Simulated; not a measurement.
Input:

Input:
```yaml
crystal:
  lattice:
    - [6.0839605826, 0.0, 0.0]
    - [0.0, 6.0839605826, 0.0]
    - [0.0, 0.0, 7.6732175863]
  atoms:
    - { symbol: La, position: [0.0, 0.5, 0.0] }
    - { symbol: La, position: [0.5, 0.0, 0.0] }
    - { symbol: Ga, position: [0.5, 0.5, 0.1617422946] }
    - { symbol: Ga, position: [0.5, 0.5, 0.8382577054] }
    - { symbol: Ga, position: [0.0, 0.0, 0.8382577054] }
    - { symbol: Ga, position: [0.0, 0.0, 0.1617422946] }
    - { symbol: Ga, position: [0.2176114426, 0.7176114426, 0.3444004581] }
    - { symbol: Ga, position: [0.2823885574, 0.2176114426, 0.3444004581] }
    - { symbol: Ga, position: [0.7823885574, 0.2823885574, 0.3444004581] }
    - { symbol: Ga, position: [0.7176114426, 0.7823885574, 0.3444004581] }
    - { symbol: Ga, position: [0.2176114426, 0.2823885574, 0.6555995419] }
    - { symbol: Ga, position: [0.2823885574, 0.7823885574, 0.6555995419] }
    - { symbol: Ga, position: [0.7823885574, 0.7176114426, 0.6555995419] }
    - { symbol: Ga, position: [0.7176114426, 0.2176114426, 0.6555995419] }
kpoints:
  mp_grid: { grid: [7, 7, 6] }
hamiltonian:
  xc: r2scan
  pseudopotentials: { paw: { folder: ./paw }, kind: paw }
scf:
  occupations: { method: gaussian, width: 0.1 }
relax:
  f_tol: 0.01
  max_steps: 60
  cell: { stress_tol: 0.008 }
output: { eigenvalues: true }
```

Output (shortened):

```
Pseudopotential: La, paw, valence charge 11
Pseudopotential: Ga, paw, valence charge 13
Functional definition: r2SCAN
Crystal: 14 atoms, lattice volume = 284.021 Å³
Basis set: ecut = 500 eV, 7179 PW (Γ), exchange–correlation on 180×180×240 points (64 copies of the dense FFT grid, shifted against one another)
Bands: 107, of which v1, the nominal top of the filled ones, is band 89 counted from 1 (88 counted from 0)
Symmetry: 16 space group operations
Space group: P4/nbm (ITA 125), of the structure as read, at distance tolerance 6.6e-5 Å
k-points: 40 of 294
SCF 1 converged in 12 iterations: F = -58018.678670 eV  dr2 = 1.59e-8
relax step   1: F+E_penalty+E_count = -58018.67867008 eV  Δ(F+E_penalty+E_count) = +0.000e0 eV  max|allowed force component| = 4.337e-2 eV/Å  Δτ_max = 0.0000 Å  P = -0.092 GPa  Ω = 284.021 Å³  (12 SCF iters, dr2 threshold 1.00e-7 eV, accepted)
Crystal: 14 atoms, lattice volume = 283.355 Å³
Basis set: ecut = 500 eV, 7157 PW (Γ), exchange–correlation on 180×180×240 points (64 copies of the dense FFT grid, shifted against one another)
the search or the solves at the SCF's close seem to have found levels that the self-consistency loop had missed (the run counts 1) …
SCF 2 converged in 7 iterations: F = -58018.680667 eV  dr2 = 8.16e-8
relax step   2: F+E_penalty+E_count = -58018.68066697 eV  Δ(F+E_penalty+E_count) = -1.997e-3 eV  max|allowed force component| = 1.179e-2 eV/Å  Δτ_max = 0.0062 Å  P = +0.023 GPa  Ω = 283.355 Å³  energy of the carried Pulay correction = +2.429e-4 eV  (7 SCF …
Crystal: 14 atoms, lattice volume = 283.671 Å³
Basis set: ecut = 500 eV, 7197 PW (Γ), exchange–correlation on 180×180×240 points (64 copies of the dense FFT grid, shifted against one another)
SCF 3 converged in 10 iterations: F = -58018.682472 eV  dr2 = 1.27e-9
relax step   3: F+E_penalty+E_count = -58018.68247191 eV  Δ(F+E_penalty+E_count) = -1.805e-3 eV  max|allowed force component| = 1.658e-2 eV/Å  Δτ_max = 0.0149 Å  P = -0.027 GPa  Ω = 283.671 Å³  energy of the carried Pulay correction = +1.275e-4 eV  (10 SCF …
Crystal: 14 atoms, lattice volume = 284.390 Å³
SCF 4 converged in 10 iterations: F = -58018.685934 eV  dr2 = 9.70e-9
relax step   4: F+E_penalty+E_count = -58018.68593354 eV  Δ(F+E_penalty+E_count) = -3.462e-3 eV  max|allowed force component| = 4.654e-2 eV/Å  Δτ_max = 0.0497 Å  P = -0.132 GPa  Ω = 284.390 Å³  energy of the carried Pulay correction = -1.343e-4 eV  (10 SCF …
Crystal: 14 atoms, lattice volume = 283.140 Å³
Basis set: ecut = 500 eV, 7171 PW (Γ), exchange–correlation on 180×180×240 points (64 copies of the dense FFT grid, shifted against one another)
SCF 5 converged in 10 iterations: F = -58018.683386 eV  dr2 = 1.22e-8
relax step   5: F+E_penalty+E_count = -58018.68338590 eV  Δ(F+E_penalty+E_count) = +2.548e-3 eV  max|allowed force component| = 1.183e-1 eV/Å  Δτ_max = 0.0634 Å  P = +0.332 GPa  Ω = 283.140 Å³  energy of the carried Pulay correction = +3.213e-4 eV  (10 SCF …
Crystal: 14 atoms, lattice volume = 284.101 Å³
SCF 6 converged in 13 iterations: F = -58018.688364 eV  dr2 = 1.40e-12
relax step   6: F+E_penalty+E_count = -58018.68836444 eV  Δ(F+E_penalty+E_count) = -2.431e-3 eV  max|allowed force component| = 3.341e-3 eV/Å  Δτ_max = 0.0317 Å  P = -0.008 GPa  Ω = 284.101 Å³  energy of the carried Pulay correction = -2.927e-5 eV  (13 SCF iters, accepted)
Crystal: 14 atoms, lattice volume = 284.161 Å³
SCF 7 converged in 11 iterations: F = -58018.688908 eV  dr2 = 1.14e-10
relax step   7: F+E_penalty+E_count = -58018.68890811 eV  Δ(F+E_penalty+E_count) = -5.437e-4 eV  max|allowed force component| = 4.111e-3 eV/Å  Δτ_max = 0.0262 Å  P = +0.006 GPa  Ω = 284.161 Å³  energy of the carried Pulay correction = -5.084e-5 eV  (11 SCF …
Crystal: 14 atoms, lattice volume = 284.361 Å³
SCF 8 converged in 11 iterations: F = -58018.688935 eV  dr2 = 9.89e-11
relax step   8: F+E_penalty+E_count = -58018.68893526 eV  Δ(F+E_penalty+E_count) = -2.715e-5 eV  max|allowed force component| = 4.771e-3 eV/Å  Δτ_max = 0.0184 Å  P = -0.041 GPa  Ω = 284.361 Å³  energy of the carried Pulay correction = -1.239e-4 eV  (11 SCF …
Crystal: 14 atoms, lattice volume = 284.368 Å³
Basis set: ecut = 500 eV, 7213 PW (Γ), exchange–correlation on 180×180×240 points (64 copies of the dense FFT grid, shifted against one another)
SCF 9 converged in 10 iterations: F = -58018.688888 eV  dr2 = 7.57e-10
relax step   9: F+E_penalty+E_count = -58018.68888829 eV  Δ(F+E_penalty+E_count) = +4.697e-5 eV  max|allowed force component| = 1.025e-2 eV/Å  Δτ_max = 0.0173 Å  P = -0.003 GPa  Ω = 284.368 Å³  energy of the carried Pulay correction = -1.264e-4 eV  (10 SCF …
Crystal: 14 atoms, lattice volume = 284.128 Å³
SCF 10 converged in 12 iterations: F = -58018.689060 eV  dr2 = 2.44e-12
relax step  10: F+E_penalty+E_count = -58018.68905987 eV  Δ(F+E_penalty+E_count) = -1.246e-4 eV  max|allowed force component| = 2.159e-3 eV/Å  Δτ_max = 0.0078 Å  P = +0.030 GPa  Ω = 284.128 Å³  energy of the carried Pulay correction = -3.881e-5 eV  (12 SCF iters, accepted)
Crystal: 14 atoms, lattice volume = 284.320 Å³
SCF 11 converged in 7 iterations: F = -58018.689000 eV  dr2 = 5.58e-10
relax step  11: F+E_penalty+E_count = -58018.68899980 eV  Δ(F+E_penalty+E_count) = +6.007e-5 eV  max|allowed force component| = 1.579e-3 eV/Å  Δτ_max = 0.0005 Å  P = -0.009 GPa  Ω = 284.320 Å³  energy of the carried Pulay correction = -1.088e-4 eV  (7 SCF …
Crystal: 14 atoms, lattice volume = 284.264 Å³
SCF 12 converged in 7 iterations: F = -58018.689027 eV  dr2 = 2.39e-10
relax step  12: F+E_penalty+E_count = -58018.68902731 eV  Δ(F+E_penalty+E_count) = -2.752e-5 eV  max|allowed force component| = 2.155e-5 eV/Å  Δτ_max = 0.0004 Å  P =  0.000 GPa  Ω = 284.264 Å³  energy of the carried Pulay correction = -8.857e-5 eV  (7 SCF …
Crystal: 14 atoms, lattice volume = 284.264 Å³
SCF 13 converged in 6 iterations: F = -58018.689136 eV  dr2 = 2.93e-12
relax step  13: F+E_penalty+E_count = -58018.68913642 eV  Δ(F+E_penalty+E_count) = -1.091e-4 eV  max|allowed force component| = 2.351e-5 eV/Å  Δτ_max = 0.0000 Å  P =  0.000 GPa  Ω = 284.264 Å³  stress off target by 5.08e-3 GPa  SCF on the basis re-selected at …
SCF converged after 6 iterations
Stability not checked: this state was not tested for a lower state beside it, because too few of the mixer's solves of this state at the end of the SCF gave a …
Free energy (F): -58018.689136 eV
Harris-Foulkes:  -58018.689136 eV  (|F-HF|=1.46e-11)
Internal energy: -58018.678793 eV  (E = F + TS)
E sigma→0 (E₀):  -58018.683964 eV
Entropy (-TS):   -0.010344 eV (-0.739 meV/atom)
Fermi energy:    10.632964 eV
--- Per-component energies (eV) ---
  E_band       = -498.021444
  E_kinetic    = 1705.667307
  E_local      = -17289.420754  (includes V_loc(G=0)·N_el)
  E_nonlocal   = -942.780058
  E_hartree    = 11067.297729
  E_xc         = -962.330551
  E_vxc        = -1012.046977  (∫ρ·V_xc dr)
  E_paw        = -34920.308116  (= ΣΔE_a)
  E_vpaw       = -5147.981693  (= ΣTr[D̂ρ^β])
  E_aug_tail   = 0.000405  (compensation charges beyond the density's cutoff)
  E_vtau       = 53.944831  (kinetic-family band-sum trace: ∫τ·v_τ [+ j·A + Jᵃ·Aᵃ] dr)
  E_ewald      = -16669.104416
  E_core_change = -7.700338  (= ΣΔE_core)
  E_smearing   = -0.010344  (= −TS)
  E_closure    =  0.000000  (closes the sum)
  Σ components = -58018.689136   (vs F -58018.689136, Δ=0.00e0)
--- Forces (eV/Å), atoms counted from 1 ---
  atom   1  La     0.00000000     0.00000000     0.00000000
  atom   2  La     0.00000000     0.00000000     0.00000000
  atom   3  Ga     0.00000000     0.00000000    -0.00001460
  atom   4  Ga     0.00000000     0.00000000     0.00001460
  atom   5  Ga     0.00000000     0.00000000     0.00001460
  atom   6  Ga     0.00000000     0.00000000    -0.00001460
  atom   7  Ga    -0.00002351    -0.00002351    -0.00000320
  atom   8  Ga     0.00002351    -0.00002351    -0.00000320
  atom   9  Ga     0.00002351     0.00002351    -0.00000320
  atom  10  Ga    -0.00002351     0.00002351    -0.00000320
  atom  11  Ga    -0.00002351     0.00002351     0.00000320
  atom  12  Ga     0.00002351     0.00002351     0.00000320
  atom  13  Ga     0.00002351    -0.00002351     0.00000320
  atom  14  Ga    -0.00002351    -0.00002351     0.00000320
  max |Σ_I F_I| component: 3.17e-19 eV/Å
--- Stress (GPa, compression-positive) ---
       -0.002558       0.000000       0.000000
        0.000000      -0.002558       0.000000
        0.000000       0.000000       0.005078
  P = ⅓ Tr σ =  0.0000 GPa ( 0.000 kbar)
--- Band table (eV; the first three rows and the last of 40) ---
  k-point 0: bands = ["-23.3419", "-23.3114", "-6.8891", "-6.8891", "-6.7876", "-6.7045", "-6.6310", "-6.6310", "-5.2413", "-5.1864", "-5.1658", "-5.1658", "-5.1517", "-5.1517", "-5.1218", "-5.0892", "-5.0839", "-5.0490", "-5.0480", "-5.0449", "-5.0449", …
  k-point 1: bands = ["-23.3419", "-23.3114", "-6.8886", "-6.8886", "-6.7892", "-6.7047", "-6.6309", "-6.6309", "-5.2342", "-5.1823", "-5.1626", "-5.1626", "-5.1453", "-5.1453", "-5.1187", "-5.0873", "-5.0813", "-5.0565", "-5.0558", "-5.0558", "-5.0467", …
  k-point 2: bands = ["-23.3419", "-23.3114", "-6.8875", "-6.8875", "-6.7923", "-6.7050", "-6.6308", "-6.6308", "-5.2174", "-5.1730", "-5.1540", "-5.1540", "-5.1294", "-5.1294", "-5.1106", "-5.0851", "-5.0750", "-5.0750", "-5.0721", "-5.0650", "-5.0511", …
  k-point 39: bands = ["-23.3269", "-23.3254", "-6.9640", "-6.9522", "-6.7214", "-6.7169", "-6.6414", "-6.6283", "-5.1879", "-5.1841", "-5.1511", "-5.1449", "-5.1399", "-5.1397", "-5.1066", "-5.1056", "-5.0639", "-5.0573", "-5.0564", "-5.0562", "-5.0533", …
--- Relaxed structure (12 steps of the walk, 10 accepted, 1 SCFs on fresh bases) ---
  F+E_penalty+E_count = -58018.68913642 eV   max|allowed force component| = 2.351e-5 eV/Å   (the final SCF, on the basis selected at the relaxed cell)
  cell:  # Å, volume = 284.2642 Å³
    - [6.081491905320834, 0.0, 0.0]
    - [0.0, 6.081491905320834, 0.0]
    - [0.0, 0.0, 7.686028140956247]
  atoms:
    - { symbol: La, position: [0.0, 0.49999999999999994, 0.0] }
    - { symbol: La, position: [0.49999999999999994, 0.0, 0.0] }
    - { symbol: Ga, position: [0.49999999999999994, 0.49999999999999994, 0.16063982501973537] }
    - { symbol: Ga, position: [0.49999999999999994, 0.49999999999999994, 0.8393601749802646] }
    - { symbol: Ga, position: [0.0, 0.0, 0.8393601749802646] }
    - { symbol: Ga, position: [0.0, 0.0, 0.16063982501973537] }
    - { symbol: Ga, position: [0.2353308345423326, 0.7353308345423325, 0.3416370784632071] }
    - { symbol: Ga, position: [0.26466916545766733, 0.2353308345423326, 0.3416370784632071] }
    - { symbol: Ga, position: [0.7646691654576673, 0.26466916545766733, 0.3416370784632071] }
    - { symbol: Ga, position: [0.7353308345423325, 0.7646691654576673, 0.3416370784632071] }
    - { symbol: Ga, position: [0.2353308345423326, 0.26466916545766733, 0.658362921536793] }
    - { symbol: Ga, position: [0.26466916545766733, 0.7646691654576673, 0.658362921536793] }
    - { symbol: Ga, position: [0.7646691654576673, 0.7353308345423325, 0.658362921536793] }
    - { symbol: Ga, position: [0.7353308345423325, 0.2353308345423326, 0.658362921536793] }
```

Cost: roughly 40 core-minutes on shared cores.

The workflow started from a Materials Project entry (that database holds measured and hypothetical structures alike); the Crystallography Open Database copy checked does not list it. Its standing as an ambient phase is unchecked. The cell was relaxed with r²SCAN under the symmetry of its start; its stability against distortions is not shown here. Spin–orbit coupling is left out wherever it is not named.

Potentials: the earlier of the program's two PAW sets. The files were generated under PBE; for other functionals the program regenerates the frozen cores, and for LDA and PBEsol the local potential too.

The program is a plane-wave DFT code.
